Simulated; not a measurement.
# How far is this GaCo from the hull?

All numbers below come from an electronic-structure code, DFT PBE, scalar-relativistic, plane waves, PAW. All cells share a 420 eV cutoff and Γ-centred k meshes spaced at most about 0.3 Å⁻¹ (about 0.25 or finer for metals, 2π included). Spin is collinear in cells that carry moments; the others ran without spin or lost their moments.

Energies over the elements count from the elements' standard structures at the same level, with no fitted energy shifts.

These are static total energies at zero pressure. Another magnetic order may lie lower.

The competitors are the elements and 4 reference phases of this chemical system (from databases or known types: Ga3Co, GaCo, GaCo3, GaCo4), relaxed at the same level; other known phases may be missing.

The candidate was reached from: a relaxed cell, shaken at random and relaxed again.

```xyz
4
Lattice="4.5184 -1.3799 0.0000 4.5184 1.3799 0.0000 -1.3296 0.0000 3.9633" Properties=species:S:1:pos:R:3 pbc="T T T"
Ga    0.6430    0.0000    1.2024
Ga    7.0642    0.0000    2.7608
Co    4.6118    0.0000    3.2086
Co    3.0955    0.0000    0.7546
```

Question: Where does it stand against these competitors?

Answer: Not the lowest form: another structure of the same formula lies lower. Its formation energy is -0.163 eV/atom. The lowest competing phase at this composition is this:

```
phase      space group             source  share of atoms  ΔE_f (eV/atom)
 GaCo  Pm-3m (No. 221)  Materials Project          1.0000          -0.255
```

The candidate lies 92 meV/atom above this phase. The candidate matches no cell in the subsets of the Crystallography Open Database and the Materials Project at hand. It is metastable at best. Checks: no imaginary mode at Γ (other wave vectors untested). It carries parallel moments up to 0.6 μB.
